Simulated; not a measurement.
Input:

Input:
```yaml
crystal:
  lattice:
    - [4.7497302661, 0.0, 0.0]
    - [0.0, 4.7497302661, 0.0]
    - [0.0, 0.0, 4.7497302661]
  atoms:
    - { symbol: Lu, position: [0.5, 0.0, 0.5] }
    - { symbol: Lu, position: [0.0, 0.5, 0.5] }
    - { symbol: Lu, position: [0.5, 0.5, 0.0] }
    - { symbol: Tl, position: [0.0, 0.0, 0.0] }
    - { symbol: C, position: [0.5, 0.5, 0.5] }
kpoints:
  mp_grid: { grid: [9, 9, 9] }
hamiltonian:
  xc: r2scan
  pseudopotentials: { kind: paw }
scf:
  occupations: { method: gaussian, width: 0.05 }
relax:
  f_tol: 0.01
  max_steps: 60
  cell: { stress_tol: 0.008 }
output: { eigenvalues: true }
```

Output (shortened):

```
Pseudopotential: Lu, paw, valence charge 25
Pseudopotential: Tl, paw, valence charge 13
Pseudopotential: C, paw, valence charge 4
Functional definition: r2SCAN
Crystal: 5 atoms, lattice volume = 107.154 Å³
Basis set: ecut = 500 eV, 2721 PW (Γ), exchange–correlation on 144×144×144 points (64 copies of the dense FFT grid, shifted against one another)
Bands: 56, of which v1, the nominal top of the filled ones, is band 46 counted from 1 (45 counted from 0)
Symmetry: 48 space group operations
Space group: Pm-3m (ITA 221), of the structure as read, at distance tolerance 4.7e-5 Å
k-points: 35 of 729
SCF iter   1: F=—  HF=-55944.624761 eV  |F-HF|=—  |Δ(HF+E_count)|=         —  Δρ=1.12e-2  dr2=1.07e-1  dr2_τ=1.79e-1  ethr=1.77e-3  ⟨swp⟩=5.4  Hψ=7884  notcnv=0  defer=4
preconditioner: auto → Resta (q_TF=auto, 2.660 Å⁻¹)
SCF iter   2: F=—  HF=-55944.684088 eV  |F-HF|=—  |Δ(HF+E_count)|=   5.93e-2  Δρ=7.63e-3  dr2=5.40e-2  dr2_τ=1.01e-2  ethr=1.16e-4  ⟨swp⟩=3.5  Hψ=5968  notcnv=0  defer=135
SCF iter   3: F=—  HF=-55944.643677 eV  |F-HF|=—  |Δ(HF+E_count)|=   4.04e-2  Δρ=4.11e-3  dr2=1.78e-2  dr2_τ=8.30e-4  ethr=5.87e-5  ⟨swp⟩=3.0  Hψ=4321  notcnv=0  defer=135
SCF iter   4: F=—  HF=-55944.643626 eV  |F-HF|=—  |Δ(HF+E_count)|=   5.10e-5  Δρ=9.97e-4  dr2=1.43e-3  dr2_τ=1.31e-4  ethr=1.93e-5  ⟨swp⟩=2.0  Hψ=3052  notcnv=0  defer=135
SCF iter   5: F=—  HF=-55944.643539 eV  |F-HF|=—  |Δ(HF+E_count)|=   8.61e-5  Δρ=4.12e-4  dr2=2.53e-4  dr2_τ=4.31e-5  ethr=1.55e-6  ⟨swp⟩=2.0  Hψ=2870  notcnv=0  defer=135
SCF iter   6: F=—  HF=-55944.643531 eV  |F-HF|=—  |Δ(HF+E_count)|=   8.41e-6  Δρ=9.69e-5  dr2=1.10e-5  dr2_τ=9.29e-7  ethr=2.75e-7  ⟨swp⟩=2.0  Hψ=3002  notcnv=0  defer=135
SCF iter   7: F=—  HF=-55944.643535 eV  |F-HF|=—  |Δ(HF+E_count)|=   4.13e-6  Δρ=2.16e-5  dr2=3.60e-7  dr2_τ=1.88e-8  ethr=1.19e-8  ⟨swp⟩=2.0  Hψ=3419  notcnv=0  defer=135
SCF iter   8: F=-55944.643535 eV  HF=-55944.643535 eV  |F-HF|=2.35e-9  |Δ(HF+E_count)|=   3.41e-7  Δρ=5.45e-6  dr2=3.29e-8  dr2_τ=1.50e-9  ethr=1.09e-10  ⟨swp⟩=12.4  Hψ=11695  notcnv=0
SCF 1 converged in 8 iterations: F = -55944.643535 eV  dr2 = 3.29e-8
relax step   1: F+E_penalty+E_count = -55944.64353549 eV  Δ(F+E_penalty+E_count) = +0.000e0 eV  max|allowed force component| = 0.0 eV/Å  Δτ_max = 0.0000 Å  P = +0.003 GPa  Ω = 107.154 Å³  (8 SCF iters, dr2 threshold 1.00e-7 eV, accepted)
Crystal: 5 atoms, lattice volume = 107.154 Å³
iter 1 solved again at ethr=7.14e-7 eV; its pass at ethr=3.10e-3 eV (dr2=6.57e-4 eV) is discarded
SCF iter   1: F=—  HF=-55944.643539 eV  |F-HF|=—  |Δ(HF+E_count)|=         —  Δρ=8.14e-6  dr2=3.96e-8  dr2_τ=2.20e-8  ethr=7.14e-7  ⟨swp⟩=3.0  Hψ=13888  notcnv=0
preconditioner: auto → Resta (q_TF=auto, 2.660 Å⁻¹)
SCF iter   2: F=—  HF=-55944.643535 eV  |F-HF|=—  |Δ(HF+E_count)|=   3.20e-6  Δρ=5.34e-6  dr2=1.35e-8  dr2_τ=1.62e-8  ethr=4.31e-11  ⟨swp⟩=4.9  Hψ=7045  notcnv=0
SCF iter   3: F=—  HF=-55944.643535 eV  |F-HF|=—  |Δ(HF+E_count)|=   4.25e-9  Δρ=3.62e-6  dr2=6.80e-9  dr2_τ=1.23e-9  ethr=1.46e-11  ⟨swp⟩=2.0  Hψ=2709  notcnv=0
SCF iter   4: F=—  HF=-55944.643536 eV  |F-HF|=—  |Δ(HF+E_count)|=   7.77e-9  Δρ=1.49e-6  dr2=1.72e-9  dr2_τ=5.39e-10  ethr=7.39e-12  ⟨swp⟩=2.0  Hψ=3572  notcnv=0
SCF iter   5: F=—  HF=-55944.643536 eV  |F-HF|=—  |Δ(HF+E_count)|=  8.51e-10  Δρ=8.06e-7  dr2=4.43e-10  dr2_τ=6.97e-11  ethr=1.87e-12  ⟨swp⟩=3.1  Hψ=4429  notcnv=0
SCF iter   6: F=—  HF=-55944.643536 eV  |F-HF|=—  |Δ(HF+E_count)|=  1.67e-10  Δρ=4.45e-7  dr2=7.48e-11  dr2_τ=5.04e-11  ethr=1.00e-12  ⟨swp⟩=2.0  Hψ=3147  notcnv=0
SCF iter   7: F=—  HF=-55944.643536 eV  |F-HF|=—  |Δ(HF+E_count)|=    0.00e0  Δρ=1.29e-7  dr2=6.58e-12  dr2_τ=5.32e-12  ethr=1.00e-12  ⟨swp⟩=1.0  Hψ=1960  notcnv=0
SCF iter   8: F=—  HF=-55944.643536 eV  |F-HF|=—  |Δ(HF+E_count)|=    0.00e0  Δρ=8.65e-8  dr2=2.25e-12  dr2_τ=1.83e-12  ethr=1.00e-12  ⟨swp⟩=1.0  Hψ=1960  notcnv=0
SCF iter   9: F=-55944.643536 eV  HF=-55944.643536 eV  |F-HF|=2.91e-11  |Δ(HF+E_count)|=  2.91e-11  Δρ=1.03e-8  dr2=3.55e-14  dr2_τ=2.46e-14  ethr=1.00e-12  ⟨swp⟩=6.1  Hψ=10136  notcnv=0
SCF 2 converged in 9 iterations: F = -55944.643536 eV  dr2 = 3.55e-14
relax step   2: F+E_penalty+E_count = -55944.64353551 eV  Δ(F+E_penalty+E_count) = -1.676e-8 eV  max|allowed force component| = 0.0 eV/Å  Δτ_max = 0.0000 Å  P = +0.002 GPa  Ω = 107.154 Å³  stress off target by 2.22e-3 GPa  SCF on the basis re-selected at this …
basis re-selected at this cell: Δ(F+E_penalty+E_count) = -1.676e-8 eV, ΔP =  0.000 GPa vs the last step
the relaxation is at rest under the 48 symmetry operations that the run kept from its start: a minimum is not shown …
SCF converged after 9 iterations
Free energy (F): -55944.643536 eV
Harris-Foulkes:  -55944.643536 eV  (|F-HF|=2.91e-11)
Internal energy: -55944.642703 eV  (E = F + TS)
E sigma→0 (E₀):  -55944.643119 eV
Entropy (-TS):   -0.000832 eV (-0.166 meV/atom)
Fermi energy:    14.603093 eV
--- Per-component energies (eV) ---
  E_band       = 128.948637
  E_kinetic    = 1687.626916
  E_local      = -21075.479796  (includes V_loc(G=0)·N_el)
  E_nonlocal   = 2049.739793
  E_hartree    = 8854.574189
  E_xc         = -911.173070
  E_vxc        = -1101.358899  (∫ρ·V_xc dr)
  E_paw        = -32446.335722  (= ΣΔE_a)
  E_vpaw       = 795.940044  (= ΣTr[D̂ρ^β])
  E_aug_tail   = 0.000062  (compensation charges beyond the density's cutoff)
  E_vtau       = 63.332136  (kinetic-family band-sum trace: ∫τ·v_τ [+ j·A + Jᵃ·Aᵃ] dr)
  E_ewald      = -14106.642632
  E_core_change = 3.047556  (= ΣΔE_core)
  E_smearing   = -0.000832  (= −TS)
  E_closure    =  0.000000  (closes the sum)
  Σ components = -55944.643536   (vs F -55944.643536, Δ=0.00e0)
  [band-id]    e_kinetic+e_local+e_nonlocal+2·e_hartree+e_vxc+e_vpaw+e_augmentation_tail+e_vtau = 128.948635   (vs E_band 128.948637, Δ=-2.06e-6)
--- Forces (eV/Å), atoms counted from 1 ---
  atom   1  Lu     0.00000000     0.00000000     0.00000000
  atom   2  Lu     0.00000000     0.00000000     0.00000000
  atom   3  Lu     0.00000000     0.00000000     0.00000000
  atom   4  Tl     0.00000000     0.00000000     0.00000000
  atom   5  C      0.00000000     0.00000000     0.00000000
  max |Σ_I F_I| component: 0.0 eV/Å
--- Stress (GPa, compression-positive) ---
        0.002223       0.000000       0.000000
        0.000000       0.002223       0.000000
        0.000000       0.000000       0.002223
  P = ⅓ Tr σ = 0.0022 GPa (0.022 kbar)
--- Band table (eV; the first three rows and the last of 35) ---
  k-point 0: bands = ["-42.9997", "-42.9534", "-42.9534", "-13.2898", "-13.2898", "-13.2898", "-13.0798", "-13.0798", "-13.0798", "-12.7755", "-12.7755", "-12.7755", "3.1887", "3.1887", "3.2075", "3.2075", "3.2075", "3.2266", "6.7420", "9.7780", "9.7780", …
  k-point 1: bands = ["-42.9985", "-42.9546", "-42.9534", "-13.2824", "-13.2824", "-13.2801", "-13.0823", "-13.0823", "-13.0809", "-12.7903", "-12.7809", "-12.7809", "3.1925", "3.1968", "3.2080", "3.2106", "3.2106", "3.3063", "6.8095", "9.7778", "9.7805", …
  k-point 2: bands = ["-42.9950", "-42.9581", "-42.9533", "-13.2619", "-13.2619", "-13.2526", "-13.0900", "-13.0900", "-13.0836", "-12.8309", "-12.7949", "-12.7949", "3.2020", "3.2094", "3.2172", "3.2183", "3.2183", "3.5214", "6.9922", "9.7724", "9.7873", …
  k-point 34: bands = ["-42.9696", "-42.9682", "-42.9682", "-13.3957", "-13.3056", "-13.3040", "-13.3040", "-12.9454", "-12.9454", "-12.9434", "-12.6861", "-12.6861", "3.1788", "3.1792", "3.1792", "3.2918", "3.2918", "5.4595", "7.9239", "9.7875", "9.7875", …
--- Relaxed structure (1 steps of the walk, 1 accepted, 1 SCFs on fresh bases) ---
  F+E_penalty+E_count = -55944.64353551 eV   max|allowed force component| = 0.0 eV/Å   (the final SCF, on the basis selected at the relaxed cell)
  cell:  # Å, volume = 107.1536 Å³
    - [4.7497302661, 0.0, 0.0]
    - [0.0, 4.7497302661, 0.0]
    - [0.0, 0.0, 4.7497302661]
  atoms:
    - { symbol: Lu, position: [0.5, 0.0, 0.5] }
    - { symbol: Lu, position: [0.0, 0.5, 0.5] }
    - { symbol: Lu, position: [0.5, 0.5, 0.0] }
    - { symbol: Tl, position: [0.0, 0.0, 0.0] }
    - { symbol: C, position: [0.5, 0.5, 0.5] }
```

Cost: around 60 core-seconds (rough) on shared cores.

The first step of the workflow began from a Materials Project structure, measured or hypothetical; the Crystallography Open Database copy checked does not list it. Its standing as an ambient phase is unchecked. The r²SCAN relaxation kept the symmetry of its start; whether a distortion lowers the energy is not shown. Spin–orbit coupling is left out wherever it is not named.

Potentials: the later of the program's two PAW sets.

The program is a plane-wave DFT code.
